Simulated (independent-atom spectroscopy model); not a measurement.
Computed from tabulated neutron scattering lengths and cross sections; absorption goes as the wavelength, and magnetic scattering is left out. The tabulated length and coherent cross section of Ho come from different measurements.

Task: Work out the neutron scattering length density of HoCoC₂ (density 8.781 g/cm³).

Result: With a formula mass of 247.9 g/mol there are N = 0.02133 formula units per Å³; 1 fm = 10⁻⁵ Å.

```
element  atoms  b (fm)  atoms × b
     Ho      1   8.440       8.44
     Co      1   2.490       2.49
      C      2   6.648      13.30
```

The sum is 24.23 fm, so ρ = NΣb = 5.17 × 10⁻⁶ Å⁻² (real part; absorption is strong here).
